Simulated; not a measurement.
A starting guess for LaSiO:

```
CELL_PARAMETERS angstrom
      3.69250     0.00000     0.00000
      0.00000     3.69250     0.00000
      0.00000     0.00000     8.43340
ATOMIC_POSITIONS crystal
  La 0.00000 0.50000 0.73083
  La 0.50000 0.00000 0.26917
  Si 0.00000 0.00000 0.00000
  Si 0.50000 0.50000 0.00000
  O  0.50000 0.00000 0.62254
  O  0.00000 0.50000 0.37746
```

### Question
What pressure and largest force component does PBEsol in a plane-wave PAW code find here?

### Answer
-4.5 GPa and 6.82 eV/Å.

### Question
Cell and atoms are relaxed under the start's symmetry. What changes?

### Answer
The volume shrinks by 9.5 % and the energy changes by -703 meV/atom; space group P4/nmm. Structure at the end of this first relaxation, on a coarse k-mesh:
```
CELL_PARAMETERS angstrom
      3.48443     0.00000     0.00000
      0.00000     3.48443     0.00000
      0.00000     0.00000     8.57441
ATOMIC_POSITIONS crystal
  La 0.00000 0.50000 0.67247
  La 0.50000 0.00000 0.32753
  Si 0.00000 0.00000 0.00000
  Si 0.50000 0.50000 0.00000
  O  0.50000 0.00000 0.60968
  O  0.00000 0.50000 0.39032
```

The start of the workflow was typed in or built on a structure type; neither database checked (COD, Materials Project) lists it. Its standing as an ambient phase is unchecked. The cell was relaxed with PBEsol under the symmetry of its start; whether a distortion lowers the energy is not shown. Spin–orbit coupling is left out wherever it is not named.

Potentials: the earlier of the program's two PAW sets. The files were generated under PBE; for other functionals the program regenerates the frozen cores, and for LDA and PBEsol the local potential too.
